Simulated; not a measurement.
A surface is cut from this relaxed crystal of RaF2:

```
CELL_PARAMETERS angstrom
4.34489 0.00000 0.00000
-2.17245 3.76279 0.00000
0.00000 0.00000 6.50583
ATOMIC_POSITIONS crystal
Ra 0.00000 0.00000 0.00000
F 0.33333 0.66667 0.14782
F 0.66667 0.33333 0.85218
```

Miller indices refer to the conventional cell of P-3m1 (No. 164), a = 4.345 Å, b = 4.345 Å, c = 6.506 Å, α = 90.00°, β = 90.00°, γ = 120.00°. The bulk's gap is 5.94 eV.

The (001) slab of 6 planes, 8.4 Å thick with 15 Å of vacuum as cut; outer planes F (top) and F (bottom).

Method: DFT r2SCAN, scalar-relativistic, plane waves, PAW. Plane waves to 600 eV, a k mesh through Γ of 6×6×1 on the computed 6-atom cell and Gaussian smearing (0.05 eV); no spin polarisation. A dipole correction removes the field between periodic images along c.

The cut is weakly bound, and this functional has no dispersion correction.

Results for the relaxed slab:

* Surface energy (mean of both faces): 0.00 J/m²
* Gap of the slab on the mesh: 6.16 eV

Relaxation lowers the energy by 0.000 J/m² a face; the largest move is 0.000 Å.

```tsv
plane (bottom to top)	atoms	spacing to next, bulk (Å)	relaxed (Å)	change (%)
1	F	0.962	0.962	0.0
2	Ra	0.962	0.962	0.0
3	F	4.582	4.582	0.0
4	F	0.962	0.962	0.0
5	Ra	0.962	0.962	0.0
6	F
```

Slabs this thin can still miss converged surface energies by a few hundredths of a J/m² and work functions by about a tenth of an eV.

Spin-orbit coupling is left out, which matters for the bands of heavy elements. The CdI2 structure is a prototype's; whether RaF2 takes it wasn't checked.

Worked out: the slab's 6 atoms lie 0.001 eV above the same atoms in the bulk. Shared over two faces of 16.35 Å² this is 0.0 meV/Å², and 1 eV/Å² is 16.02 J/m², which gives 0.00 J/m². The cut crosses no short bond: it runs through the gap between layers; without a dispersion correction the cost comes out too low.

Wall time of the runs, where recorded: r2SCAN single point (2 runs, 3 to 6 atoms), 19 to 28 s each; r2SCAN fixed-volume relaxation (3 atoms), 28 s; r2SCAN relaxation (6 atoms), 52 s. They ran on 2 threads of Arm Neoverse V1. Launch command: `dft run input.yaml --threads 2 --pin off --max-ram 4096MiB --backend cpu --events-out ev --progress --plain --runs-dir out`. Each time covers all that its run computed. The hosts were shared, and the program was a development build.
